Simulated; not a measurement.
## Notes on a calculation: PaS (CsCl-type structure)

Level of theory: DFT, PBE, scalar-relativistic, collinear spin; plane waves to 420 eV with PAW datasets, 10×10×10 k-mesh, Gaussian smearing of 0.05 eV; PAW files: the program's generated set soft_2.

This is a trial structure: such lanthanide and actinide compounds mostly take the rock-salt structure.

The first cell:

```
Pa S
1.0
     3.42999    0.00000    0.00000
     0.00000    3.42999    0.00000
     0.00000    0.00000    3.42999
Pa S
1 1
Direct
  0.00000 0.00000 0.00000
  0.50000 0.50000 0.50000
```

Starting moments (μB, in the order of the atoms): 2.0, 0.0.

The steps in volume:

```csv
run,level,k-mesh,kind,V (Å³/atom),P (GPa),E − E(final) (meV/atom),gap on the mesh (eV)
1,PBE,10×10×10,fixed cell,20.18,-3.4,6.1,metal
2,PBE,10×10×10,fixed cell,19.72,-0.7,0.2,metal
3,PBE,10×10×10,fixed cell,19.61,0.0,0.0,metal
```

The cell is relaxed to zero pressure at this level.

The final structure (symmetry read at 0.01 Å). Symmetry: Pm-3m, No. 221, cubic system. The conventional cell has a = 3.398 Å, b = 3.398 Å, c = 3.398 Å, α = 90.00°, β = 90.00°, γ = 90.00°. Pa (site symmetry m-3m) has 8 S at 2.94 Å as nearest neighbours. Around S (site symmetry m-3m) lie 8 Pa at 2.94 Å. (Neighbours are counted to 15 % beyond the shortest distance.)

None of 5 magnetic starts ended more than 0.5 meV/atom under the solution without spin polarisation. At the final geometry the gap, band path included, is zero (metallic) and no site carries a moment. Against the elements' standard states, run alike and uncorrected, the formation energy is -1.18 eV/atom. The runs in the table took roughly 1.1 core-minutes.

**Reading the result.**

The calculation's cell holds 19 valence electrons, an odd number. Without magnetic order each band takes two, so one stays part-filled and the crystal must be a metal. (Only strong correlation, outside this picture, could make a Mott insulator of it.)

No spin–orbit coupling, a notable omission for heavy elements.
